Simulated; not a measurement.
Input:

Input:
```yaml
crystal:
  lattice:
    - [-1.9625325442, 1.9625325442, 13.8865914488]
    - [1.9625325442, -1.9625325442, 13.8865914488]
    - [1.9625325442, 1.9625325442, -13.8865914488]
  atoms:
    - { symbol: Si, position: [0.9035726469, 0.9035726469, 0.0] }
    - { symbol: Si, position: [0.4516750483, 0.9516750483, 0.5] }
    - { symbol: Si, position: [0.5, 0.5, 0.0] }
    - { symbol: Si, position: [0.0483249517, 0.5483249517, 0.5] }
    - { symbol: Si, position: [0.0964273531, 0.0964273531, 0.0] }
    - { symbol: Ge, position: [0.6462823454, 0.1462823454, 0.5] }
    - { symbol: Ge, position: [0.6982482239, 0.6982482239, 0.0] }
    - { symbol: Ge, position: [0.25, 0.75, 0.5] }
    - { symbol: Ge, position: [0.3017517761, 0.3017517761, 0.0] }
    - { symbol: Ge, position: [0.8537176546, 0.3537176546, 0.5] }
kpoints:
  mp_grid: { grid: [10, 10, 10] }
  band_path:
    path:
      - [[0.0, 0.0, 0.0], [0.0, 0.0, 0.5], [0.25, 0.25, 0.25], [0.0, 0.5, 0.0], [0.0, 0.0, 0.0], [0.5, 0.5, -0.5], [0.2549932398, 0.7450067602, -0.2549932398]]  # Γ-X-P-N-Γ-M-S
      - [[-0.2549932398, 0.2549932398, 0.2549932398], [0.0, 0.0, 0.0]]  # S_0-Γ
      - [[0.0, 0.0, 0.5], [-0.0099864797, 0.0099864797, 0.5]]  # X-R
      - [[0.5, 0.5, -0.0099864797], [0.5, 0.5, -0.5]]  # G-M
      - [VBM, CBM]
    npoints: 12
hamiltonian:
  xc: r2scan
  pseudopotentials: { paw: { folder: ./paw }, kind: paw }
scf:
  n_extra_bands: 20
  convergence: { dr2_threshold: 0.0000000001 }
  occupations: { method: fixed }
checkpoint: { write: static.run }
output:
  forces: true
  stress: true
  eigenvalues: true
  cutoff_correction: 700 eV
  dos:
    e_range: [-15.0, 12.0]
    de: 0.05
    nscf_kmesh: { grid: [15, 15, 15] }
    projected: { site_lists: { cell: [Ge, Si] } }
```

Output (shortened):

```
basis.fft_grid_basis auto: the FFT boxes are laid along the combinations [[1, 0, 1], [0, 1, 1], [0, 0, 1]] of the cell's own vectors, 3.925, 3.925 and 14.161 Å …
Pseudopotential: Si, paw, valence charge 4
Pseudopotential: Ge, paw, valence charge 14
Functional definition: r2SCAN
Crystal: 10 atoms, lattice volume = 213.939 Å³
Basis set: ecut = 500 eV, 5371 PW (Γ), FFT grids on a1+a3, a2+a3, a3, exchange–correlation on 120×120×432 points (64 copies of the dense FFT grid, shifted against one another)
Bands: 65, of which v1, the nominal top of the filled ones, is band 45 counted from 1 (44 counted from 0)
Symmetry: 8 space group operations
Space group: I-4m2 (ITA 119), of the structure as read, at distance tolerance 6.0e-5 Å
k-points: 102 of 1000 (time reversal used)
SCF iter   1: F=—  HF=-24710.064041 eV  |F-HF|=—  |Δ(HF+E_count)|=         —  Δρ=4.22e-2  dr2=7.56e0  dr2_τ=4.66e-2  ethr=3.10e-3  ⟨swp⟩=4.9  Hψ=22630  notcnv=0  defer=1740
WARN: iter 1: σ=0 fill of 45 bands saw a band overlap (occupied 7.1819 eV > unoccupied 6.9680 eV) — on an unconverged iterate often a transient of an (band_overlap_at_count)
preconditioner: auto → Resta (q_TF=auto, 2.362 Å⁻¹)
SCF iter   2: F=—  HF=-24709.716649 eV  |F-HF|=—  |Δ(HF+E_count)|=   3.47e-1  Δρ=2.57e-2  dr2=1.60e0  dr2_τ=5.10e-3  ethr=3.10e-3  ⟨swp⟩=2.1  Hψ=8260  notcnv=0  defer=1672
SCF iter   3: F=—  HF=-24709.781820 eV  |F-HF|=—  |Δ(HF+E_count)|=   6.52e-2  Δρ=1.44e-2  dr2=4.41e-1  dr2_τ=1.89e-3  ethr=1.78e-3  ⟨swp⟩=2.0  Hψ=7593  notcnv=0  defer=1805
SCF iter   4: F=—  HF=-24709.809335 eV  |F-HF|=—  |Δ(HF+E_count)|=   2.75e-2  Δρ=1.70e-3  dr2=7.62e-3  dr2_τ=9.28e-5  ethr=4.90e-4  ⟨swp⟩=3.0  Hψ=10081  notcnv=0  defer=1820
SCF iter   5: F=—  HF=-24709.806749 eV  |F-HF|=—  |Δ(HF+E_count)|=   2.59e-3  Δρ=8.86e-4  dr2=1.81e-3  dr2_τ=1.57e-5  ethr=8.46e-6  ⟨swp⟩=2.3  Hψ=10090  notcnv=0  defer=1836
SCF iter   6: F=—  HF=-24709.807543 eV  |F-HF|=—  |Δ(HF+E_count)|=   7.94e-4  Δρ=1.88e-4  dr2=2.43e-4  dr2_τ=1.29e-6  ethr=2.02e-6  ⟨swp⟩=2.0  Hψ=10007  notcnv=0  defer=1836
SCF iter   7: F=—  HF=-24709.807555 eV  |F-HF|=—  |Δ(HF+E_count)|=   1.21e-5  Δρ=4.01e-5  dr2=7.48e-6  dr2_τ=6.99e-8  ethr=2.70e-7  ⟨swp⟩=2.6  Hψ=7681  notcnv=0  defer=1695
SCF iter   8: F=—  HF=-24709.807573 eV  |F-HF|=—  |Δ(HF+E_count)|=   1.80e-5  Δρ=1.32e-5  dr2=3.70e-7  dr2_τ=4.14e-9  ethr=8.32e-9  ⟨swp⟩=2.0  Hψ=11113  notcnv=0  defer=1492
SCF iter  11: F=-24709.807573 eV  HF=-24709.807573 eV  |F-HF|=2.18e-11  |Δ(HF+E_count)|=  9.09e-10  Δρ=1.65e-7  dr2=8.42e-11  dr2_τ=7.67e-13  ethr=1.00e-12  ⟨swp⟩=16.8  Hψ=49215  notcnv=0
the search or the solves at the SCF's close seem to have found levels that the self-consistency loop had missed (the run counts 1) …
SCF 1 converged in 11 iterations: F = -24709.807573 eV  dr2 = 8.42e-11
NSCF: frozen V_eff on 30 k-points
NSCF: frozen V_eff on 30 k-points
NSCF: frozen V_eff on 30 k-points
NSCF: frozen V_eff on 30 k-points
NSCF: frozen V_eff on 25 k-points
NSCF: frozen V_eff on 10 k-points
NSCF: frozen V_eff on 28 k-points
NSCF: frozen V_eff on 14 k-points
NSCF: frozen V_eff on 9 k-points
NSCF: frozen V_eff on 10 k-points
NSCF: frozen V_eff on 3 k-points
NSCF: frozen V_eff on 6 k-points
NSCF: frozen V_eff on 5 k-points
NSCF: frozen V_eff on 6 k-points
NSCF: frozen V_eff on 6 k-points
NSCF: frozen V_eff on 7 k-points
NSCF: frozen V_eff on 3 k-points
NSCF: frozen V_eff on 6 k-points
NSCF: frozen V_eff on 6 k-points
NSCF: frozen V_eff on 6 k-points
NSCF: frozen V_eff on 125 k-points
NSCF: frozen V_eff on 288 k-points
SCF converged after 11 iterations
Free energy (F): -24709.807573 eV
Harris-Foulkes:  -24709.807573 eV  (|F-HF|=2.18e-11)
Internal energy: -24709.807573 eV  (E = F + TS)
E sigma→0 (E₀):  -24709.807573 eV
Estimated correction to a cutoff of 700 eV: -0.008671 eV
Fermi energy:    7.327523 eV
--- Per-component energies (eV) ---
  E_band       = -818.213846
  E_kinetic    = 665.463381
  E_local      = -19112.766850  (includes V_loc(G=0)·N_el)
  E_nonlocal   = 1202.689029
  E_hartree    = 9259.152185
  E_xc         = -592.593013
  E_vxc        = -595.215506  (∫ρ·V_xc dr)
  E_paw        = -12724.298212  (= ΣΔE_a)
  E_vpaw       = -1524.376550  (= ΣTr[D̂ρ^β])
  E_aug_tail   = 0.000049  (compensation charges beyond the density's cutoff)
  E_vtau       = 27.687503  (kinetic-family band-sum trace: ∫τ·v_τ [+ j·A + Jᵃ·Aᵃ] dr)
  E_ewald      = -3401.643173
  E_core_change = -5.810969  (= ΣΔE_core)
  E_smearing   =  0.000000  (= −TS)
  E_closure    =  0.000000  (closes the sum)
  Σ components = -24709.807573   (vs F -24709.807573, Δ=0.00e0)
  [band-id]    e_kinetic+e_local+e_nonlocal+2·e_hartree+e_vxc+e_vpaw+e_augmentation_tail+e_vtau = -818.214574   (vs E_band -818.213846, Δ=-7.28e-4)
--- Forces (eV/Å), atoms counted from 1 ---
  atom   1  Si     0.00000000     0.00000000    -0.00078457
  atom   2  Si     0.00000000     0.00000000     0.00009760
  atom   3  Si     0.00000000     0.00000000     0.00000000
  atom   4  Si     0.00000000     0.00000000    -0.00009760
  atom   5  Si     0.00000000     0.00000000     0.00078457
  atom   6  Ge     0.00000000     0.00000000     0.00068492
  atom   7  Ge     0.00000000     0.00000000     0.00014600
  atom   8  Ge     0.00000000     0.00000000     0.00000000
  atom   9  Ge     0.00000000     0.00000000    -0.00014600
  atom  10  Ge     0.00000000     0.00000000    -0.00068492
  max |Σ_I F_I| component: 4.16e-17 eV/Å
--- Stress (GPa, compression-positive) ---
        0.006121       0.000000       0.000000
        0.000000       0.006121       0.000000
        0.000000       0.000000      -0.001076
  P = ⅓ Tr σ = 0.0037 GPa (0.037 kbar)
--- Band table (eV; the first three rows and the last of 102) ---
  k-point 0: bands = ["-17.9267", "-17.9267", "-17.8991", "-17.8991", "-17.8887", "-17.8763", "-17.8314", "-17.8154", "-17.8087", "-17.7737", "-17.7262", "-17.7169", "-17.7086", "-17.7086", "-17.6987", "-17.6564", "-17.6436", "-17.6376", "-17.6149", …
  k-point 1: bands = ["-17.9310", "-17.9310", "-17.9038", "-17.9012", "-17.8820", "-17.8641", "-17.8262", "-17.8090", "-17.8033", "-17.7750", "-17.7246", "-17.7160", "-17.7098", "-17.7079", "-17.6988", "-17.6569", "-17.6447", "-17.6428", "-17.6279", …
  k-point 2: bands = ["-17.9368", "-17.9364", "-17.9104", "-17.9018", "-17.8771", "-17.8387", "-17.8148", "-17.7929", "-17.7888", "-17.7780", "-17.7186", "-17.7176", "-17.7138", "-17.7055", "-17.6998", "-17.6619", "-17.6597", "-17.6486", "-17.6468", …
  k-point 101: bands = ["-17.9267", "-17.9267", "-17.8991", "-17.8991", "-17.8887", "-17.8763", "-17.8314", "-17.8154", "-17.8087", "-17.7737", "-17.7262", "-17.7169", "-17.7086", "-17.7086", "-17.6987", "-17.6564", "-17.6436", "-17.6376", "-17.6149", …
```

Cost: roughly 21 core-minutes on shared cores.

The start of the workflow was typed in or built on a structure type; neither database checked (COD, Materials Project) lists it. Its standing as an ambient phase is unchecked. The cell was relaxed with r²SCAN under the symmetry of its start; whether a distortion lowers the energy is not shown. Spin–orbit coupling is left out wherever it is not named.

Potentials: the earlier of the program's two PAW sets. The files were generated under PBE; for other functionals the program regenerates the frozen cores, and for LDA and PBEsol the local potential too.

The program is a plane-wave DFT code.
